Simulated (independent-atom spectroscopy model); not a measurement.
Model calculation of the refractive index n = 1 − δ + i β from Henke atomic scattering factors, independent atoms; the tables cover 30 eV to 30 keV.

The intended calculation: FeCoAs, density 8.44 g/cm³, photon energy 1740 eV.

Question: This was typed. What does the program do?

```yaml
formula: FeCoAs
density: 8440   # g/cm3
photon_energy: 1740   # eV
```

Answer: It runs and returns δ = 4.961e-01, β = 1.504e-01. The density was typed in kg/m³, 1000 times too large, and δ and β scale with it. The sound input gives δ = 4.961e-04 and β = 1.504e-04.
